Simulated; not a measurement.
LiTaO₃:
Space group P4mm (No. 99); a = b = 3.9196 Å, c = 3.9992 Å, α = β = γ = 90.00°

| atom | site | symmetry | x | y | z |
|---|---|---|---|---|---|
| Ta | 1b | 4mm | 0.5000 | 0.5000 | 0.4086 |
| Li | 1a | 4mm | 0.0000 | 0.0000 | 0.1506 |
| O | 1b | 4mm | 0.5000 | 0.5000 | 0.8665 |
| O | 2c | 2mm. | 0.0000 | 0.5000 | 0.3401 |

Relaxed with PBEsol.

Question: Decompose the optical modes at the zone centre into irreducible representations, and say which are infrared and Raman allowed.

Answer: Point group 4mm: Γ_opt = 3A1 + B1 + 4E. Infrared: A1, E. Raman: A1, B1, E.

Question: Assign frequencies (DFPT, PBEsol (plane waves, PAW); without the LO–TO term).

Answer: E 187, E 207, A1 215, B1 266, E 301, A1 309, E 607, A1 692 cm⁻¹.

Subscripts of B labels follow the axes of the standard setting.

The start of the workflow was typed in or built on a structure type; neither database checked (COD, Materials Project) lists it. It is not the phase usual at ambient conditions (space group No. 161). The cell was relaxed with PBEsol under the symmetry of its start; of distortions, only those at the zone centre were tested. The run is not spin-polarised. Scalar-relativistic: spin–orbit coupling is off unless named, which matters more the heavier the elements.

Potentials: the earlier of the program's two PAW sets. The files were generated under PBE; for other functionals the program regenerates the frozen cores, and for LDA and PBEsol the local potential too.
